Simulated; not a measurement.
Below is a relaxed structure of Zn2Pd. The cell was found from a structure generator's guess, not taken from experiment.

Theory: DFT PBE, scalar-relativistic, plane waves, PAW. Cutoff 420 eV, Γ-centred mesh, Gaussian smearing, no spin polarisation.

```cif
data_structure
_symmetry_space_group_name_H-M 'P 1'
_symmetry_Int_Tables_number 1
_cell_length_a 4.2506
_cell_length_b 4.2506
_cell_length_c 2.7771
_cell_angle_alpha 90.000
_cell_angle_beta 90.000
_cell_angle_gamma 120.000
_cell_volume 43.45
loop_
_atom_site_label
_atom_site_type_symbol
_atom_site_fract_x
_atom_site_fract_y
_atom_site_fract_z
_atom_site_occupancy
Zn1 Zn 0.66667 0.33333 0.89938 1
Zn2 Zn 0.33333 0.66667 0.10062 1
Pd1 Pd 0.00000 0.00000 0.50000 1
```

The zero of energy is the elements' standard structures at the same level; no fitted shifts are applied.

Task: Find its symmetry and describe it.

Result: P-3m1 (No. 164), with Zn and Pd ordered on bcc sites. Conventional cell: a = 4.251 Å, c = 2.777 Å. Zn is surrounded by 3 Zn at 2.52 Å, 3 Pd at 2.69 Å, 2 Zn at 2.78 Å, 3 Pd at 2.97 Å and 3 Zn at 3.31 Å; Pd has 6 Zn at 2.69 Å, 2 Pd at 2.78 Å and 6 Zn at 2.97 Å.

Task: How far does it lie from the elements in energy?

Result: −0.36 eV/atom. A negative formation energy is needed for stability but isn't enough: competing phases decide.

Task: Is it a metal?

Result: Yes, bands cross the Fermi level on the 12×12×16 mesh.

The last run used a 12×12×16 mesh (in the run's order of axes) for its 3-atom cell and Gaussian smearing of 0.10 eV. This cell was reached by moving the atoms of another relaxed cell at random and relaxing again, last within the group found; it had no such test of its own.

Wall-clock times with 3 atoms in the input, where recorded: PBE single point (2 runs), 1.7 to 6.8 s each; PBE cell relaxation, 50 s. They ran on one thread of Arm Neoverse V2. Launch command: `dft run input.yaml --threads 1 --pin off --max-ram 2560MiB --backend cpu --events-out ev --progress --plain --runs-dir out`. The times give a sense of scale, and aren't a controlled comparison. The hosts were shared, and the program was a development build.
